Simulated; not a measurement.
**Formation energy of Mg3Pa, relaxed from a TiAl3-type start to space group Fm-3m (read at 0.02 Å)**

Computed with an electronic-structure code (plane waves, PAW, 420 eV cutoff): PBEsol, scalar-relativistic, collinear spin, Γ-centred 8×8×8 mesh, 0.05 eV Gaussian smearing; PAW files: the program's generated set soft_2.

The structure was built from a prototype; whether the compound forms in it isn't claimed.

Symmetry: I4/mmm, No. 139, tetragonal system. Conventional cell: a = 5.079 Å, b = 5.079 Å, c = 7.208 Å, α = 90.00°, β = 90.00°, γ = 90.00°. Pa (site symmetry 4/mmm) is surrounded by 8 Mg at 3.11 Å. Mg (site symmetry 4/mmm) is surrounded by 8 Mg at 3.11 Å. Mg (site symmetry -4m2) is surrounded by 4 Pa at 3.11 Å and 4 Mg at 3.11 Å. (Shells end 15 % past the nearest neighbour.)

The elements were computed in their standard states with the same datasets, cutoff and functional (metals past bismuth relaxed, though not below 94.5 % of their measured volumes, the rest of the way estimated from pressure and bulk modulus). The compound's run is ferromagnetic, with site spin moments Pa 0.74 μB. Absolute energies hang on the potentials; compare differences alone.

Energy of the relaxed cell (4 atoms, smearing extrapolated to zero): -19201.421 eV. Elements, in eV/atom: Pa -13466.883, Mg -1912.049.

Q: What is the formation energy?

A: [-19201.421 − (1 × -13466.883 + 3 × -1912.049)] / 4 = 0.40 eV/atom, or 39 kJ per mole of atoms.

The value is for 0 K, without zero-point energy. A positive value means that this structure is unstable even against the elements at this level.

Scalar-relativistic only: spin–orbit splittings of the heavy atoms' levels are missing. The run wasn't fully tested for a lower electronic state. Site moments are of spin, integrated over atomic spheres. Only parallel moments were tried, so the real magnetic order may be another.

Run times: 5 of the runs behind this (inputs of 4 atoms) needed 18 to 34 s of wall time each (median 19 s), on 4 threads (processor not recorded). The program was a development build.
